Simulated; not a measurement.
# LiBH4 and its competing phases

These are results of DFT PBE, scalar-relativistic, plane waves, PAW, not measurements. Settings: cutoff 420 eV, Γ-centred meshes spaced at most about 0.3 Å⁻¹ (2π included), Gaussian smearing. No spin polarisation.

Formation energies are uncorrected and refer to the elements' standard structures at the same level (H₂ as a molecule).

All energies are static (0 K, no zero-point motion). With hydrogen, zero-point motion can shift formation energies by some tens of meV/atom.

The competitors are the elements and 6 reference phases of this chemical system (from databases or known types: B5H9, BH3, LiB, LiB3, LiBH4, LiH), relaxed at the same level; some compounds that the Crystallography Open Database lists (B3H4, B3H5, LiB5H5, LiB6H6) aren't among them, so the margin is a lower bound.

The candidate was reached from: 4-connected net, bridging atoms on its edges.

```xyz
24
Lattice="7.2574 0.0000 0.0000 0.0000 7.2574 0.0000 0.0000 0.0000 4.1433" Properties=species:S:1:pos:R:3 pbc="T T T"
Li    5.0307    5.0307    2.0716
Li    1.4020    5.8554    1.0358
Li    2.2267    2.2267    0.0000
Li    5.8554    1.4020    3.1074
B     5.8063    5.8063    0.0000
B     2.1776    5.0798    3.1074
B     1.4511    1.4511    2.0716
B     5.0798    2.1776    1.0358
H     4.6829    5.9404    0.4702
H     1.3170    2.5745    1.6015
H     5.9404    4.6829    3.6731
H     2.5745    1.3170    2.5418
H     3.0186    4.9336    2.2277
H     0.6101    1.3049    2.9514
H     4.9336    3.0186    1.9156
H     5.9525    6.6473    3.2635
H     6.6473    5.9525    0.8797
H     4.2388    2.3238    0.1561
H     2.3238    4.2388    3.9872
H     1.0542    4.9457    2.6373
H     4.9457    1.0542    1.5060
H     2.3117    6.2032    3.5776
H     6.2032    2.3117    0.5657
H     1.3049    0.6101    1.1919
```

Problem. Where does it stand against these competitors?

Solution. Not the lowest form: another structure of the same formula lies lower. Its formation energy is -0.301 eV/atom. The lowest competing phase at this composition is this:

```tsv
phase	space group	source	share of atoms	ΔE_f (eV/atom)
LiBH4	Pnma (No. 62)	Materials Project	1.0000	-0.338
```

The candidate lies 37 meV/atom above this phase. Its margin to the true hull is at least that. The candidate matches no cell in the subsets of the Crystallography Open Database and the Materials Project at hand. Such a margin is small enough for a metastable phase. Shaken at random and relaxed again it fell by 8 meV/atom, so it probably isn't a firm minimum.
